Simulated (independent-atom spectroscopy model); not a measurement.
Model calculation of the angle-resolved photoelectron peak ratio of a uniform film on a substrate, with effective attenuation lengths from TPP-2M inelastic mean free paths (nominal band gaps) corrected for elastic scattering by the single-scattering albedo, Dirac-Hartree-Slater cross sections, magic-angle geometry in the dipole approximation. Angles are from the surface normal. Film Al (2.58 g/cm³) on SrTiO₃ (5.12 g/cm³), photon energy 1486.7 eV, peaks Al 2s (film) and O 1s (substrate).

Attenuation lengths: 2.80 nm for the film peak in the film, 2.06 nm for the substrate peak in the film and 1.58 nm in the substrate.

**Question.** The model is R = R∞·[1 − exp(−d/(L_f cos θ))]/exp(−d/(L_s cos θ)), with L_f and L_s the lengths of the film and substrate peaks in the film, and R∞ = 0.5245 the ratio of the two bulk signals. How thick is the film?

```csv
emission angle (°),film/substrate ratio
0,0.450
10,0.460
20,0.494
30,0.560
40,0.682
45,0.779
50,0.919
55,1.13
```

**Answer.** d = 1.5 nm. At normal emission 1 − exp(−d/L_f) = 0.414 and exp(−d/L_s) = 0.483, which gives R ≈ 0.450.
